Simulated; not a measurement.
Ta2N:
```
CELL_PARAMETERS angstrom
      5.31444     0.00000     0.00000
     -2.65722     4.60244     0.00000
      0.00000     0.00000     4.95581
ATOMIC_POSITIONS crystal
  Ta 0.66710 0.66710 0.75283
  Ta 0.33290 0.33290 0.24717
  Ta 0.33290 0.00000 0.75283
  Ta 0.66710 0.00000 0.24717
  Ta 0.00000 0.33290 0.75283
  Ta 0.00000 0.66710 0.24717
  N  0.66667 0.33333 0.50000
  N  0.33333 0.66667 0.50000
  N  0.00000 0.00000 0.00000
```

Relaxed with PBE. Special points in fractions of this cell's reciprocal vectors: Γ (0.000, 0.000, 0.000); M (0.500, 0.000, 0.000); K (0.333, 0.333, 0.000); A (0.000, 0.000, 0.500); L (0.500, 0.000, 0.500); H (0.333, 0.333, 0.500); H2 (0.333, 0.333, -0.500).

Question: List the band energies nearest the Fermi level at these points for PBE in a plane-wave PAW code.

Answer: In eV from the Fermi level; about four levels below and three above (degenerate sets whole), none deeper than 8.9 eV; points with the same levels are listed once.

```tsv
k	below	above
Γ	-0.48 -0.48 -0.38 -0.10 -0.10	0.70 0.70 1.68 1.68
M	-2.36 -2.10 -1.95 -1.42	0.34 0.55 0.92
K	-2.88 -2.88 -1.84 -1.84 -1.59	0.71 0.71 1.11
A	-1.74 -1.74 -1.39 -1.39 -0.95	0.59 0.59 0.83
L	-1.28 -1.22 -0.75 -0.15	0.14 0.14 0.65
H	-1.43 -1.43 -0.51 -0.51	0.75 0.85 1.32 1.32
```

Space group P-31m. The workflow started from a Materials Project entry (that database holds measured and hypothetical structures alike); the Crystallography Open Database copy checked does not list it. Whether it is the stable phase at ambient conditions was not checked. The cell was relaxed with PBE under the symmetry of its start; whether a distortion lowers the energy is not shown. The run is not spin-polarised. With an odd number of electrons in the cell and no spin polarisation, the count alone makes it a metal. Spin–orbit coupling is left out wherever it is not named.

Potentials: the later of the program's two PAW sets.
